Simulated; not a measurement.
Ta3Zn: forces and stress

System: Ta3Zn in a generated model structure, strained or displaced out of its symmetry, 4 atoms, 17.27 Å³ an atom.

Lattice in Å, fractional positions:
```yaml
crystal:
  lattice:
    - [3.98484, 0.17922, -0.05247]
    - [0.17922, 4.15099, 0.03909]
    - [-0.05247, 0.03909, 4.18604]
  atoms:
    - { symbol: Zn, position: [0.75304, 0.15678, 0.15257] }
    - { symbol: Ta, position: [0.79802, 0.53578, 0.50101] }
    - { symbol: Ta, position: [0.30512, 0.08442, 0.56759] }
    - { symbol: Ta, position: [0.25887, 0.59454, 0.01972] }
```

Method: PBE, scalar-relativistic, point nuclei, basis target 0.025 meV an atom; all-electron LAPW (development build of 0.2). Sampling: 2×2×2 (shift 0.5, 0.5, 0.5) k-points, Fermi–Dirac smearing of 0.15 eV. No spin polarisation. This is a sparse mesh, and the values belong to it. Atoms are numbered as listed.

(1) What forces and stress does this run give?

## Answers

(1) 
Forces (eV/Å): Zn1 (0.649, -5.345, -5.814); Ta2 (-0.703, 5.967, 4.446); Ta3 (-0.063, -1.593, 0.574); Ta4 (0.117, 0.971, 0.795).

Stress tensor (GPa, compression positive), pressure 14.81 GPa:
```
 5.82 -6.09  1.45
-6.09 20.20 12.06
 1.45 12.06 18.39
```

The PBE single point behind this (4 atoms in its input) needed 2.5 min of wall time on one thread (processor not recorded). Command: `dft run in.yaml --backend cpu --pin off --plain --threads 1 --events-out e.ndjson --runs-dir o`. The host was shared with other jobs, which can slow a run.
